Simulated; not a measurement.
Problem. Ag₂F (anti-CdI2 type, P-3m1) is relaxed with the unnamed program at the PBE level (PAW). What lattice parameters of the conventional cell result?

Solution. a = 3.046 Å, c = 5.790 Å.

Problem. Give the free coordinates with the occupied sites.

Solution. In one choice of origin and axes:

```tsv
atom	site	symmetry	x	y	z
Ag	2d	3m.	0.6667	0.3333	0.3081
F	1a	-3m.	0.0000	0.0000	0.0000
```

Problem. Is it a metal or does it have a gap at this level?

Solution. No gap at this level.

The first step of the workflow began from a Materials Project structure, measured or hypothetical; the Crystallography Open Database files this formula in space group No. 164, but the cells were not matched. Whether it is the stable phase at ambient conditions was not checked. Symmetry was held in the PBE relaxation; of distortions, only those at the zone centre were tested. The run is not spin-polarised. With an odd number of electrons in the cell and no spin polarisation, the count alone makes it a metal. Spin–orbit coupling is left out wherever it is not named.

Potentials: the later of the program's two PAW sets.
